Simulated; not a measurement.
Unnamed-code input:

Unnamed-code input:
```yaml
crystal:
  lattice:
    - [0.0, 2.1271848919, 2.1271848919]
    - [2.1271848919, 0.0, 2.1271848919]
    - [2.1271848919, 2.1271848919, 0.0]
  atoms:
    - { symbol: Mg, position: [0.0, 0.0, 0.0] }
    - { symbol: O, position: [0.5, 0.5, 0.5] }
kpoints:
  mp_grid: { grid: [11, 11, 11] }
  band_path:
    path:
      - [[0.0, 0.0, 0.0], [0.5, 0.0, 0.5], [0.625, 0.25, 0.625]]  # Γ-X-U
      - [[0.375, 0.375, 0.75], [0.0, 0.0, 0.0], [0.5, 0.5, 0.5], [0.5, 0.25, 0.75], [0.5, 0.0, 0.5]]  # K-Γ-L-W-X
      - [VBM, CBM]
    npoints: 18
basis: { xc_grid: 2 }
hamiltonian:
  xc: pbe
  pseudopotentials: { paw: { folder: ./paw }, kind: paw }
scf:
  n_extra_bands: 8
  convergence: { dr2_threshold: 0.0000000001 }
  occupations: { method: fixed }
checkpoint: { write: static.run }
output:
  forces: true
  stress: true
  eigenvalues: true
  cutoff_correction: 700 eV
  dos:
    e_range: [-15.0, 12.0]
    de: 0.05
    nscf_kmesh: { grid: [17, 17, 17] }
    projected: { site_lists: { cell: [Mg, O] } }
```

Output (shortened):

```
Pseudopotentials: kind: paw
Pseudopotential: Mg, paw, valence charge 10
Pseudopotential: O, paw, valence charge 6
Functional definition: PBE
Crystal: 2 atoms, lattice volume = 19.251 Å³
Basis set: ecut = 420 eV, 339 PW (Γ), exchange–correlation on 48×48×48 points (8 copies of the dense FFT grid, shifted against one another)
Bands: 16, of which v1, the nominal top of the filled ones, is band 8 counted from 1 (7 counted from 0)
Symmetry: 48 space group operations
Space group: Fm-3m (ITA 225), of the structure as read, at distance tolerance 2.7e-5 Å
k-points: 56 of 1331
Initial density: superposition of atomic densities (chi_scale 0.1, normalization cell, long waves kept (reshape's long-wave potential 0.00 eV rms))
Initial wavefunctions: pseudopotential atomic-orbital guess
Eigensolver: davidson
Functional: x = pbe(κ = 0.804, μ = 0.2195149727645171), c = pbe(β = 0.06672455060314922)
SCF iter   1: F=—  HF=-2494.106322 eV  |F-HF|=—  |Δ(HF+E_count)|=         —  Δρ=7.06e-2  dr2=5.04e-1  ethr=3.10e-3  ⟨swp⟩=4.3  Hψ=4233  notcnv=0  defer=281
all-band conjugate gradients solve this SCF's bands
preconditioner: auto → none
SCF iter   2: F=—  HF=-2494.087457 eV  |F-HF|=—  |Δ(HF+E_count)|=   1.89e-2  Δρ=2.78e-2  dr2=8.42e-2  ethr=3.10e-3  ⟨swp⟩=2.3  Hψ=1522  notcnv=0  defer=321
SCF iter   3: F=—  HF=-2494.137121 eV  |F-HF|=—  |Δ(HF+E_count)|=   4.97e-2  Δρ=6.53e-3  dr2=3.39e-3  ethr=5.26e-4  ⟨swp⟩=2.9  Hψ=1250  notcnv=0  defer=330
SCF iter   4: F=—  HF=-2494.140187 eV  |F-HF|=—  |Δ(HF+E_count)|=   3.07e-3  Δρ=4.05e-3  dr2=2.66e-3  ethr=2.12e-5  ⟨swp⟩=2.1  Hψ=1090  notcnv=0  defer=334
SCF iter   5: F=—  HF=-2494.139608 eV  |F-HF|=—  |Δ(HF+E_count)|=   5.79e-4  Δρ=3.34e-4  dr2=9.62e-6  ethr=1.66e-5  ⟨swp⟩=2.0  Hψ=1032  notcnv=0  defer=334
SCF iter   6: F=—  HF=-2494.139616 eV  |F-HF|=—  |Δ(HF+E_count)|=   8.23e-6  Δρ=3.65e-5  dr2=1.45e-7  ethr=6.01e-8  ⟨swp⟩=2.0  Hψ=985  notcnv=0  defer=138
SCF iter   7: F=—  HF=-2494.139616 eV  |F-HF|=—  |Δ(HF+E_count)|=   3.68e-7  Δρ=4.70e-6  dr2=1.57e-9  ethr=9.09e-10  ⟨swp⟩=1.9  Hψ=1002  notcnv=0  defer=135
SCF iter   8: F=-2494.139616 eV  HF=-2494.139616 eV  |F-HF|=4.55e-13  |Δ(HF+E_count)|=   1.56e-9  Δρ=2.09e-7  dr2=2.44e-12  ethr=1.00e-12  ⟨swp⟩=9.9  Hψ=4361  notcnv=0
SCF 1 converged in 8 iterations: F = -2494.139616 eV  dr2 = 2.44e-12
NSCF: frozen V_eff on 16 k-points
NSCF: frozen V_eff on 14 k-points
NSCF: frozen V_eff on 2 k-points
NSCF: frozen V_eff on 2 k-points
NSCF: frozen V_eff on 2 k-points
NSCF: frozen V_eff on 2 k-points
NSCF: frozen V_eff on 2 k-points
NSCF: frozen V_eff on 129 k-points
NSCF: frozen V_eff on 165 k-points
SCF converged after 8 iterations
Free energy (F): -2494.139616 eV
Harris-Foulkes:  -2494.139616 eV  (|F-HF|=4.55e-13)
Internal energy: -2494.139616 eV  (E = F + TS)
E sigma→0 (E₀):  -2494.139616 eV
Estimated correction to a cutoff of 700 eV: -0.003860 eV
Fermi energy:    7.692060 eV
--- Per-component energies (eV) ---
  E_band       = -299.873657
  E_kinetic    = 242.714773
  E_local      = -1711.914874  (includes V_loc(G=0)·N_el)
  E_nonlocal   = 246.846874
  E_hartree    = 568.591311
  E_xc         = -100.393862
  E_vxc        = -128.603512  (∫ρ·V_xc dr)
  E_paw        = -463.439890  (= ΣΔE_a)
  E_vpaw       = -86.100071  (= ΣTr[D̂ρ^β])
  E_aug_tail   = 0.000574  (compensation charges beyond the density's cutoff)
  E_ewald      = -1276.544523
  E_smearing   =  0.000000  (= −TS)
  E_closure    = 0.000000  (closes the sum)
  Σ components = -2494.139616   (vs F -2494.139616, Δ=0.00e0)
  [band-id]    e_kinetic+e_local+e_nonlocal+2·e_hartree+e_vxc+e_vpaw+e_augmentation_tail = -299.873614   (vs E_band -299.873657, Δ=4.36e-5)
--- Forces (eV/Å), atoms counted from 1 ---
  atom   1  Mg     0.00000000     0.00000000     0.00000000
  atom   2  O      0.00000000     0.00000000     0.00000000
  max |Σ_I F_I| component: 0.0 eV/Å
--- Stress (GPa, compression-positive) ---
        0.009869       0.000000       0.000000
        0.000000       0.009869       0.000000
        0.000000       0.000000       0.009869
  P = ⅓ Tr σ = 0.0099 GPa (0.099 kbar)
  The stress holds the Pulay correction. Without it, at fixed plane waves, as pw.x and ABINIT print it: P = -0.3490 GPa
  The stress includes an estimate of the error left by incomplete SCF convergence (largest component  0.0000 GPa; it does not cover the PAW one-centre terms).
--- Band table (eV; the first three rows and the last of 56) ---
  k-point 0: bands = ["-64.7023", "-31.4273", "-31.4273", "-31.4273", "-9.4076", "7.6921", "7.6921", "7.6921", "12.1523", "23.3380", "23.3380", "23.3380", "27.0977", "28.8729", "28.8729", "31.4475"]
  k-point 1: bands = ["-64.7017", "-31.4334", "-31.4279", "-31.4279", "-9.3217", "7.1472", "7.6389", "7.6389", "12.6860", "22.2499", "23.5278", "23.5278", "28.2286", "28.2286", "28.5113", "31.4261"]
  k-point 2: bands = ["-64.7001", "-31.4497", "-31.4295", "-31.4295", "-9.0825", "6.0068", "7.5010", "7.5010", "13.7624", "20.7997", "23.9416", "23.9416", "27.5078", "27.5078", "29.5322", "32.8461"]
  k-point 55: bands = ["-64.6924", "-31.4746", "-31.4717", "-31.4523", "-7.9054", "4.7136", "4.9133", "6.1235", "18.7535", "19.3927", "19.5151", "23.1392", "28.4512", "29.8187", "33.7040", "35.9331"]
  band table: 16 of 16 bands, residual norms ≤ 1.0e-3 eV
```

Cost: around 10 core-seconds (rough) on shared cores.

The cell was relaxed with PBE under the symmetry of its start.

Potentials: the earlier of the program's two PAW sets.

The unnamed code is a plane-wave DFT program.
